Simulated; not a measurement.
## From formation energies to a reaction energy: Hf4WF

These are results of an electronic-structure code, DFT PBE, scalar-relativistic, plane waves, PAW, not measurements. Settings: cutoff 420 eV, Γ-centred meshes spaced at most about 0.3 Å⁻¹, and about 0.25 Å⁻¹ or finer for metals (2π included), Gaussian smearing. No spin polarisation.

Formation energies are uncorrected and refer to the elements' standard structures at the same level (F₂ as a molecule).

These are static total energies at zero pressure. Spin–orbit coupling, which can matter for Hf and W, is left out. A magnetic state wasn't ruled out in cells without spin, among them Hf4WF P4/mmm.

A trial structure of Hf4WF (reached from: Si4MoW type (P4/mmm); relaxed: space group P4/mmm (No. 123), a = 3.205 Å, c = 11.241 Å) has a formation energy of -0.256 eV/atom. At its composition the lowest mixture among the elements and 5 reference phases computed alike (others may be missing) consists of these:

```tsv
phase	source	ΔE_f (eV/atom)
Hf (solid)	element	-0.001
HfF4 (C2/c)	Materials Project	-3.710
HfW2 (Fd-3m)	COD	-0.164
```

The lowest database cell of Hf (-0.001) lies slightly below the reference, hence the non-zero entry.

Question: Write the balanced decomposition and find its energy per atom, per formula unit and per mole of formula units.

Answer: Balancing Hf, W and F gives 4 Hf4WF → 13 Hf + HfF4 + 2 HfW2. The left side holds 24 atoms, and the products take 13/24 (Hf), 5/24 (HfF4) and 6/24 (HfW2) of them. The mixture therefore lies at 13/24 × (-0.001) + 5/24 × (-3.710) + 6/24 × (-0.164) = -0.814 eV/atom. The reaction energy is -0.814 − (-0.256) = -0.558 eV/atom. Times 6 atoms that is -3.348 eV per Hf4WF, and times 96.485 it is -323 kJ per mole of Hf4WF. Decomposition is downhill, so the trial structure is unstable against this mixture.
